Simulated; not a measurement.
# How far is this TiSi6Mo2 from the hull?

All numbers below come from DFT PBE, scalar-relativistic, plane waves, PAW. All cells share a 420 eV cutoff and Γ-centred k meshes spaced at most about 0.3 Å⁻¹ (about 0.25 or finer for metals, 2π included). No spin polarisation.

Energies over the elements count from the elements' standard structures at the same level, with no fitted energy shifts.

All energies are static (0 K, no zero-point motion).

The competitors are the elements and 14 reference phases of this chemical system (from databases or known types, among them Si2Mo, Si2Mo3, Si3Mo5, SiMo, SiMo3, Ti3Si, Ti5Si, Ti5Si3), relaxed at the same level; other known phases may be missing.

The candidate was reached from: Ti/Mo ordered on a cell of Si2Mo.

```cif
data_structure
_symmetry_space_group_name_H-M 'Immm'
_symmetry_Int_Tables_number 71
_cell_length_a 3.2104
_cell_length_b 7.9860
_cell_length_c 9.6858
_cell_angle_alpha 90.000
_cell_angle_beta 90.000
_cell_angle_gamma 90.000
_cell_volume 248.33
loop_
_atom_site_label
_atom_site_type_symbol
_atom_site_symmetry_multiplicity
_atom_site_Wyckoff_symbol
_atom_site_fract_x
_atom_site_fract_y
_atom_site_fract_z
_atom_site_occupancy
Ti1 Ti 2 a 0.00000 0.00000 0.00000 1
Si1 Si 8 l 0.00000 0.66533 0.66909 1
Si2 Si 4 g 0.00000 0.66630 0.00000 1
Mo1 Mo 4 i 0.50000 0.50000 0.16650 1
```

Question: Is it stable, and against what?

Answer: Not stable. Its formation energy is -0.462 eV/atom. The lowest competing mixture at this composition is this:

```tsv
phase	space group	source	share of atoms	ΔE_f (eV/atom)
Si2Mo	I4/mmm (No. 139)	COD	0.6667	-0.494
TiSi2	Cmcm (No. 63)	Materials Project	0.3333	-0.566
```

The mixture lies at -0.518 eV/atom, and the candidate lies 56 meV/atom above it. The candidate matches no cell in the subsets of the Crystallography Open Database and the Materials Project at hand. It is metastable at best. Checks: no imaginary mode at Γ (other wave vectors untested).
